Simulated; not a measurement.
input.yaml:

```yaml
crystal:
  lattice:
    - [3.5332446178, 0.0, 0.0]
    - [0.0, 3.5332446178, 0.0]
    - [0.0, 0.0, 4.9478882168]
  atoms:
    - { symbol: "N", position: [0.0566051948, 0.0, 0.5] }
    - { symbol: "N", position: [0.5, 0.5, 0.0] }
    - { symbol: Th, position: [0.5, 0.5, 0.5] }
    - { symbol: "Y", position: [0.0, 0.0, 0.0] }
basis:
  ecutwfc: 420
  ecutrho_ratio: 4
kpoints:
  mp_grid: { grid: [10, 10, 6] }
hamiltonian:
  xc: lda
scf:
  occupations: { method: gaussian, width: 0.05 }
output:
  forces: true
  stress: true
  eigenvalues: true
```

Launched as:
```sh
dft run input.yaml --threads 4 --pin off --max-ram 4096MiB --backend cpu --events-out ev --progress --plain --runs-dir out
```

The chain of runs began from a structure of the Materials Project database, expanded in volume; all values here are this work's own. Such entries can be computed or ordered models and not known phases.

Problem. Predict the main results.

Solution. Pressure 1.1 GPa, gap on the mesh zero (metallic), largest force component 1.451 eV/Å (LDA, scalar-relativistic).

The output:

```
Pseudopotentials: kind: paw
Pseudopotential: N, paw, valence charge 5, recommended cutoff 420 eV (normal), N.paw
Pseudopotential: Th, paw, valence charge 12, recommended cutoff 420 eV (normal), Th.paw
Pseudopotential: Y, paw, valence charge 11, recommended cutoff 420 eV (normal), Y.paw
Crystal: 4 atoms, lattice volume = 61.769 Å³
Basis set: ecut = 420 eV, 1213 PW (Γ)
Bands: 21, of which v1, the nominal top of the filled ones, is band 17 counted from 1 (16 counted from 0)
Symmetry: 4 space group operations
Space group: Pmm2 (ITA 25), of the structure as read, at distance tolerance 4.0e-5 Å
k-points: 144 of 600 (time reversal used)
Initial density: superposition of atomic densities (neutral atoms: chi_scale 0, normalization atom), corrected by the library's trained network
Initial wavefunctions: pseudopotential atomic-orbital guess
Functional: x = slater, c = lda
```

```
SCF iter   1: F=—  HF=-17372.697273 eV  |F-HF|=—  |Δ(HF+E_count)|=         —  Δρ=1.10e-2  dr2=8.98e-2  ethr=1.77e-3  ⟨swp⟩=4.8  Hψ=13300  notcnv=0
SCF iter   2: F=—  HF=-17372.679333 eV  |F-HF|=—  |Δ(HF+E_count)|=   1.79e-2  Δρ=3.49e-3  dr2=2.61e-3  ethr=2.72e-4  ⟨swp⟩=2.3  Hψ=5919  notcnv=0  defer=73
SCF iter   3: F=—  HF=-17372.678741 eV  |F-HF|=—  |Δ(HF+E_count)|=   5.92e-4  Δρ=1.77e-3  dr2=1.03e-3  ethr=7.92e-6  ⟨swp⟩=2.2  Hψ=4035  notcnv=0  defer=73
SCF iter   4: F=—  HF=-17372.678445 eV  |F-HF|=—  |Δ(HF+E_count)|=   2.96e-4  Δρ=1.90e-4  dr2=2.05e-5  ethr=3.12e-6  ⟨swp⟩=2.2  Hψ=4192  notcnv=0  defer=73
SCF iter   5: F=—  HF=-17372.678441 eV  |F-HF|=—  |Δ(HF+E_count)|=   3.25e-6  Δρ=1.07e-4  dr2=8.22e-6  ethr=6.22e-8  ⟨swp⟩=2.0  Hψ=4501  notcnv=0  defer=73
SCF iter   6: F=—  HF=-17372.678440 eV  |F-HF|=—  |Δ(HF+E_count)|=   1.56e-6  Δρ=2.20e-5  dr2=2.27e-7  ethr=2.49e-8  ⟨swp⟩=2.0  Hψ=4141  notcnv=0  defer=73
SCF iter   7: F=-17372.678440 eV  HF=-17372.678440 eV  |F-HF|=4.90e-9  |Δ(HF+E_count)|=   1.85e-8  Δρ=4.94e-6  dr2=1.72e-8  ethr=3.03e-10  ⟨swp⟩=7.6  Hψ=13214  notcnv=0
```

```
SCF 1 converged in 7 iterations: F = -17372.678440 eV  dr2 = 1.72e-8
SCF converged after 7 iterations
Free energy (F): -17372.678440 eV
E sigma→0 (E₀):  -17372.677627 eV
Entropy (-TS):   -0.001625 eV (-0.406 meV/atom)
Fermi energy:    15.390922 eV
--- Per-component energies (eV) ---
  E_band       = 17.226359
  E_kinetic    = 799.213817
  E_local      = -997.919616  (includes V_loc(G=0)·N_el)
  E_nonlocal   = 309.712378
  E_hartree    = 293.409187
  E_xc         = -682.052808
  E_vxc        = -535.950433  (∫ρ·V_xc dr)
  E_paw        = -14649.939162  (= ΣΔE_a)
  E_vpaw       = -144.648511  (= ΣTr[D̂ρ^β])
  E_aug_tail   = 0.000178  (compensation charges beyond the density's cutoff)
  E_ewald      = -2445.831343
  E_core_change = 0.730553  (= ΣΔE_core)
  E_smearing   = -0.001625  (= −TS)
--- Forces (eV/Å), atoms counted from 1 ---
  atom   1  N     -1.45092067     0.00000000     0.00000000
  atom   2  N     -0.05876265     0.00000000     0.00000000
  atom   3  Th     1.12402155     0.00000000     0.00000000
  atom   4  Y      0.38564940     0.00000000     0.00000000
--- Stress (GPa, compression-positive) ---
        1.140083       0.000000       0.000000
        0.000000       2.016211       0.000000
        0.000000       0.000000       0.193404
  P = ⅓ Tr σ = 1.1166 GPa (11.166 kbar)
--- Band table (eV; the first three rows and the last of 144) ---
  k-point 0: bands = ["-26.6394", "-23.3637", "-6.9540", "-6.6115", "-6.6075", "-1.6884", "-1.1307", "-0.9997", "1.3808", "1.4673", "12.2762", "12.6120", "12.9284", "13.4672", "13.5571", "14.0535", "14.0611", "16.7333", "16.8001", "16.9180", "17.4992"]
  k-point 1: bands = ["-26.6386", "-23.3648", "-6.9543", "-6.6090", "-6.6051", "-1.9651", "-1.1300", "-1.0052", "1.5245", "1.9071", "12.0822", "12.3633", "12.8983", "13.3134", "13.4179", "13.4676", "14.1091", "16.2783", "17.0300", "17.0458", "17.8316"]
  k-point 2: bands = ["-26.6368", "-23.3669", "-6.9539", "-6.6039", "-6.6002", "-2.3887", "-1.1313", "-1.0162", "1.7419", "2.8054", "11.3428", "12.0092", "12.3791", "12.8659", "13.2609", "13.2847", "14.3061", "15.4444", "17.6368", "17.6429", "18.0983"]
  k-point 143: bands = ["-26.5732", "-23.1594", "-6.9678", "-6.9642", "-6.8793", "-2.6049", "-2.4010", "-2.1776", "1.7836", "3.4831", "11.0241", "11.5595", "11.9769", "12.0603", "13.9893", "14.0255", "16.2149", "16.2221", "17.7117", "17.7917", "18.3402"]
```

It took roughly 30 core-seconds on a shared host.

For elements this heavy, spin–orbit coupling would shift levels and gaps; it isn't included here. The cell is a metal with an odd number of electrons, and spin polarisation wasn't tried.
